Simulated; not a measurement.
Data:

MgH2O2:
```yaml
crystal:
  lattice:
    - [3.14452, 0.00000, 0.00000]
    - [-1.57226, 2.72323, 0.00000]
    - [0.00000, 0.00000, 4.67663]
  atoms:
    - { symbol: Mg, position: [0.00000, 0.00000, 0.00000] }
    - { symbol: H, position: [0.66667, 0.33333, 0.57303] }
    - { symbol: H, position: [0.33333, 0.66667, 0.42697] }
    - { symbol: O, position: [0.66667, 0.33333, 0.77829] }
    - { symbol: O, position: [0.33333, 0.66667, 0.22171] }
```

This is the r²SCAN-relaxed structure.

Q: All from plane-wave PAW r²SCAN, unless another level is named. Estimate the formation energy from the elements (no fitted shifts).

A: -1.85 eV/atom.

Q: Next, the band gap?

A: 5.19 eV (direct).

Q: Next, the valence-band maximum?

A: at Γ.

Space group P-3m1. The first step of the workflow began from a Materials Project structure, measured or hypothetical; the Crystallography Open Database files this formula in space group No. 164, but the cells were not matched. Its standing as an ambient phase is unchecked. The r²SCAN relaxation kept the symmetry of its start; whether a distortion lowers the energy is not shown. A crystal of weakly bound layers computed without a dispersion correction: the cell and the soft elastic constants depend strongly on that. The references are the lowest solids computed at this level, not always the standard phases (solids in place of the gases).

Potentials: the later of the program's two PAW sets.
